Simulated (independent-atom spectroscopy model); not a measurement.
**X-ray reflectivity of Cr / GaAs**

Simulated: specular X-ray reflectivity by Parratt recursion with Névot-Croce roughness and Henke factors; no beam divergence or background; θ is the grazing angle of incidence, not 2θ. Photon energy 6930.3 eV; layers from the top.

```tsv
layer	density (g/cm³)	thickness (nm)	roughness of its top (nm)
Cr	6.22	1.75	0.58
GaAs	5.32	substrate	0.58
```

(θ (°), log₁₀ R): (0.100, -0.02), (0.150, -0.04), (0.200, -0.05), (0.250, -0.07), (0.300, -0.10), (0.350, -0.19), (0.400, -0.87), (0.450, -1.25), (0.500, -1.53), (0.550, -1.75), (0.600, -1.94), (0.650, -2.10), (0.700, -2.24), (0.750, -2.38), (0.800, -2.50), (0.850, -2.61), (0.900, -2.72), (0.950, -2.82), (1.000, -2.92), (1.050, -3.02), (1.100, -3.11), (1.150, -3.20), (1.200, -3.29), (1.250, -3.38), (1.300, -3.46), (1.350, -3.55), (1.400, -3.64), (1.450, -3.72), (1.500, -3.81), (1.550, -3.90), (1.600, -3.99), (1.650, -4.08), (1.700, -4.16), (1.750, -4.25), (1.800, -4.35), (1.850, -4.44), (1.900, -4.53), (1.950, -4.63), (2.000, -4.72), (2.050, -4.82), (2.100, -4.92), (2.150, -5.02), (2.200, -5.12), (2.250, -5.22), (2.300, -5.33), (2.350, -5.43), (2.400, -5.54), (2.450, -5.65), (2.500, -5.75), (2.550, -5.86)

The reflectivity stays below one half from 0.4° on. Away from its ends the grid shows no minima deeper than 0.02 in log₁₀ R, and log₁₀ R is -5.9 at 2.55°.
